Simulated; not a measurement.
Starting cell, SiS$_{2}$ (space group I-42d):

```
CELL_PARAMETERS angstrom
     -2.75119     2.75119     4.30181
      2.75119    -2.75119     4.30181
      2.75119     2.75119    -4.30181
ATOMIC_POSITIONS crystal
  Si 0.75000 0.25000 0.50000
  Si 0.00000 0.00000 0.00000
  S  0.10019 0.12500 0.47519
  S  0.87500 0.35019 0.97519
  S  0.64981 0.62500 0.52481
  S  0.37500 0.89981 0.02481
```

In this cell atom 3 (S, nearest neighbour Si at 2.141 Å; its periodic images, 5.5 Å or more away, move with it) is moved by s along Cartesian [110], unit vector (0.707, 0.707, 0.000); all other atoms and the cell stay fixed.

Calculation: PBEsol (plane waves to 420 eV, PAW, scalar-relativistic). k mesh 7×7×7 (Γ-centred), Fermi-Dirac smearing 0.05 eV. E stands for the smeared free energy. Stress and pressure are positive under compression. F∥ is the force on the atom along that direction. F⊥ is the part of the force across the line. SiS2 was relaxed with its symmetry unable to fall. This is one of several known forms of SiS2; the measured ambient cells at hand have space group No. 72. The zero of ΔE is the undisplaced structure.

```csv
s (Å),ΔE (meV/cell),|F⊥| (eV/Å),F∥ (eV/Å),P (GPa)
-0.640,4606,15.549,19.237,16.5
-0.512,2574,9.115,12.787,10.9
-0.384,1265,4.962,7.914,6.7
-0.256,493,2.383,4.349,3.7
-0.128,108,0.854,1.799,1.5
0.000,0,0.000,0.000,0.0
0.128,86,0.449,-1.266,-1.0
0.256,308,0.695,-2.163,-1.7
0.384,629,0.878,-2.811,-2.2
0.512,1021,1.068,-3.292,-2.4
0.640,1467,1.272,-3.658,-2.5
```

Summary:

Energy at s = 0.640 Å: 1467 meV/cell
Force along the line at s = -0.640 Å: 19.2 eV/Å
Symmetry of the curve: not even: the negative side lies higher at ±0.640 Å
Shape of the curve: a single well with its minimum at or next to zero displacement
Force constant k = d²E/ds² at s = 0 (finite differences): 11.7 eV/Å²
Harmonic estimate at the end of the scan: ½ks² = 2401 meV/cell against the computed 1467 meV/cell, so the well is softer than harmonic there

(A displaced cell: forces are minus the slopes of the energy, force constants its curvatures, and phonons follow from these.)
